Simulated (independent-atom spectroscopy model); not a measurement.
Calculated thin-foil intensities (RBEB ionisation, xraylib yields and rates) for an ideal detector. Only a fixed set of main lines is modelled (Kα, Kβ; from Sc Lℓ, Lη, Lα, Lβ1-4,6,15, Lγ1-3; from Gd Mα and Mβ, which are rough), and Siegbahn partners within 80 eV are merged at their weighted mean. Lines under 0.5 % are left out. Conditions: 200 keV beam, spectrum up to 40 keV.

Question: Every element of the compound shows at least one peak. Which elements are present, and in what ratio?

```
energy (keV)  relative intensity
       0.678                 3.8
       0.693                 1.0
       0.776                42.9
       0.791                12.3
       0.866                 2.4
       1.291                68.9
       1.328                26.1
       1.740                89.0
       1.836                 2.5
       5.743                 4.2
       6.491               100.0
       6.534                 1.2
       6.925                51.7
       7.204                 8.4
       7.248                44.0
       7.370                11.8
       7.374                0.99
       7.636                16.9
       7.649                 7.0
       8.426                 7.7
       8.737                 4.9
```

In this model the signal per atom, relative to the largest, is 1.00 for the peak at 6.925, 0.968 for the peak at 6.491, 0.861 for the peak at 1.740.

Answer: Dy₂CoSi₂. Assignments: 0.678 Co Lℓ, 0.693 Co Lη, 0.776 Co Lα1,2, 0.791 Co Lβ1, 0.866 Co Lβ3,4, 1.291 Dy Mα1,2, 1.328 Dy Mβ, 1.740 Si Kα1,2, 1.836 Si Kβ1,3, 5.743 Dy Lℓ, 6.491 Dy Lα1,2, 6.534 Dy Lη, 6.925 Co Kα1,2, 7.204 Dy Lβ4, 7.248 Dy Lβ1, 7.370 Dy Lβ3, 7.374 Dy Lβ6, 7.636 Dy Lβ2,15, 7.649 Co Kβ1,3, 8.426 Dy Lγ1, 8.737 Dy Lγ2,3. Intensity over signal per atom gives Co 51.7/1.00 ≈ 52, Dy 100.0/0.968 ≈ 100, Si 89.0/0.861 ≈ 100, in the ratio 1 : 2 : 2.
